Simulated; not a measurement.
The relaxed structure here is a generated cell of Mo: the first start was made by placing the elements on the sites of a structure type, and the end was not matched to a known phase here, so it may be hypothetical. Known forms of Mo include space group No. 229.

The end point of a relaxation of Mo. Space group Cmmm (No. 65). Level of theory: PBE (plane waves to 420 eV, PAW, scalar-relativistic).

```xyz
1
Lattice="1.3234 -2.5308 0.0000 1.3234 2.5308 0.0000 0.0000 0.0000 2.5202" Properties=species:S:1:pos:R:3 pbc="T T T"
Mo     0.0000     0.0000     0.0000
```

For Mo, the volume per atom is 16.88 Å³ and the band gap is zero (metallic). The density of states at the Fermi level comes out as about 0.80 states/eV/atom (0.05 eV Fermi–Dirac broadening, 20×20×18 k-mesh), the shortest distances comes out as Mo–Mo 2.52 Å and the k-mesh is 20×20×18.

No spin polarisation in the result.

The run could not lose the symmetry of its start: the end is stationary, and may be a saddle point rather than a minimum.

It was reached from a disturbed copy of a Pm-3m (No. 221) cell (simple cubic type), against which it lies -0.29 eV/atom.
